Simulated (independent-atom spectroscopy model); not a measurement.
## ZnAu₄: electron backscattering and penetration

Material: ZnAu₄, density 16.119 g/cm³ (from a DFT-relaxed cell). Monte Carlo simulation with 6000 electron tracks, free-atom Dirac elastic cross sections and the Joy-Luo stopping power; no straggling, secondaries or channelling.

Beam tilt 60° from the normal.

```tsv
beam (keV)	backscatter coefficient	mean exit energy / beam energy	depth holding 99 % of tracks (nm)	median deposition depth (nm)	radius holding 90 % of exits (nm)
5	0.60	0.79	70	17	41
7	0.60	0.80	120	28	64
50	0.64	0.85	2500	650	1300
```

Run: 1.2 s of CPU time on 1 thread of Intel(R) Xeon(R) Processor @ 2.60GHz (shared host), peak memory 0.87 GiB.
